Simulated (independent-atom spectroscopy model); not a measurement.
# X-ray reflectivity of VO₂ / CeO₂ / Pd / In / Si

Calculated: specular X-ray reflectivity by Parratt recursion with Névot-Croce roughness and Henke factors; no beam divergence or background; θ is the grazing angle of incidence, not 2θ. Photon energy 6930.3 eV; layers from the top.

| layer | density (g/cm³) | thickness (nm) | roughness of its top (nm) |
| --- | --- | --- | --- |
| VO₂ | 4.18 | 2.29 | 0.26 |
| CeO₂ | 6.51 | 4.96 | 0.6 |
| Pd | 11.75 | 5.89 | 0.54 |
| In | 7.22 | 16 | 0.2 |
| Si | 2.33 | substrate | 0.65 |

(θ (°), log₁₀ R): (0.090, -0.02), (0.130, -0.04), (0.170, -0.05), (0.210, -0.06), (0.250, -0.08), (0.290, -0.11), (0.330, -0.14), (0.370, -0.18), (0.410, -0.26), (0.450, -0.43), (0.490, -0.70), (0.530, -0.99), (0.570, -1.38), (0.610, -1.57), (0.650, -1.58), (0.690, -1.45), (0.730, -1.34), (0.770, -1.42), (0.810, -1.73), (0.850, -2.17), (0.890, -2.39), (0.930, -2.54), (0.970, -3.17), (1.010, -4.19), (1.050, -3.04), (1.090, -2.92), (1.130, -3.20), (1.170, -3.77), (1.210, -4.24), (1.250, -4.01), (1.290, -3.34), (1.330, -2.93), (1.370, -2.78), (1.410, -2.83), (1.450, -3.03), (1.490, -3.24), (1.530, -3.31), (1.570, -3.43), (1.610, -3.79), (1.650, -4.50), (1.690, -4.36), (1.730, -4.09), (1.770, -4.17), (1.810, -4.31), (1.850, -4.22), (1.890, -4.25), (1.930, -4.72), (1.970, -5.97), (2.010, -4.40), (2.050, -4.01)

The reflectivity stays below one half from 0.45° on. Away from its ends the grid shows 6 minima deeper than 0.02 in log₁₀ R, and log₁₀ R is -4.0 at 2.05°.
